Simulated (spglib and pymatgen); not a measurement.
```cif
data_P16Zn24
_chemical_formula_sum 'Zn24 P16'
_space_group_name_H-M_alt 'P42/nmc :1'
_space_group_IT_number 137
_space_group_name_Hall 'P 4n 2n -1n'
_cell_length_a 8.03636
_cell_length_b 8.03636
_cell_length_c 11.32003
_cell_angle_alpha 90.000
_cell_angle_beta 90.000
_cell_angle_gamma 90.000
loop_
_space_group_symop_operation_xyz
  'x, y, z'
  '-y+1/2, x+1/2, z+1/2'
  '-x, -y, z'
  'y+1/2, -x+1/2, z+1/2'
  'x+1/2, -y+1/2, -z+1/2'
  '-y, -x, -z'
  '-x+1/2, y+1/2, -z+1/2'
  'y, x, -z'
  '-x+1/2, -y+1/2, -z+1/2'
  'y, -x, -z'
  'x+1/2, y+1/2, -z+1/2'
  '-y, x, -z'
  '-x, y, z'
  'y+1/2, x+1/2, z+1/2'
  'x, -y, z'
  '-y+1/2, -x+1/2, z+1/2'
loop_
_atom_site_label
_atom_site_type_symbol
_atom_site_symmetry_multiplicity
_atom_site_Wyckoff_symbol
_atom_site_fract_x
_atom_site_fract_y
_atom_site_fract_z
_atom_site_occupancy
Zn1 Zn 8 g 0.21751 0.00000 0.10647 1
Zn2 Zn 8 g 0.28258 0.00000 0.38497 1
Zn3 Zn 8 g 0.00000 0.24674 0.35245 1
P1 P 4 c 0.00000 0.00000 0.24613 1
P2 P 4 d 0.50000 0.00000 0.24574 1
P3 P 8 f 0.25414 0.25414 0.00000 1
```

Task: Which lines does a powder of this crystal give with Co Kα radiation (λ = 1.79026 Å)?

Result: Simulated powder pattern, Co Kα, λ = 1.79026 Å (kinematic, ideal powder, no thermal factors, no anomalous dispersion; the 30 strongest lines at most, above 1 %, up to 2θ = 90°):

```tsv
2θ (°)	d (Å)	I/Imax (%)	hkl
15.70	6.553	3.8	(101)
22.31	4.627	6.6	(102)
27.35	3.787	9.9	(201)
30.30	3.425	17	(211)
30.39	3.416	7.2	(103)
31.71	3.276	28	(202)
34.32	3.034	27	(212)
36.73	2.841	48	(220)
36.88	2.830	21	(004)
37.98	2.751	39	(203)
40.17	2.607	8.7	(301)
40.24	2.602	15	(213)
43.39	2.421	18	(302)
48.38	2.184	7.5	(303)
52.92	2.009	54	(400)
53.03	2.005	100	(224)
63.02	1.713	7.8	(422)
63.22	1.708	3.8	(206)
66.24	1.638	11	(404)
66.97	1.622	9.2	(423)
68.46	1.591	4.0	(431)+(501)
70.75	1.546	9.1	(432)+(502)
73.26	1.500	14	(207)
74.46	1.480	5.9	(521)
74.51	1.479	3.9	(433)+(503)
76.68	1.443	11	(522)
78.11	1.421	14	(440)
78.48	1.415	5.1	(008)
80.34	1.388	3.8	(523)
89.57	1.271	3.9	(620)
```

The structure is the DFT-relaxed one (GGA, GGA+U or r2SCAN) of Materials Project entry mp-2071. By spglib and pymatgen, symprec 0.01 Å.
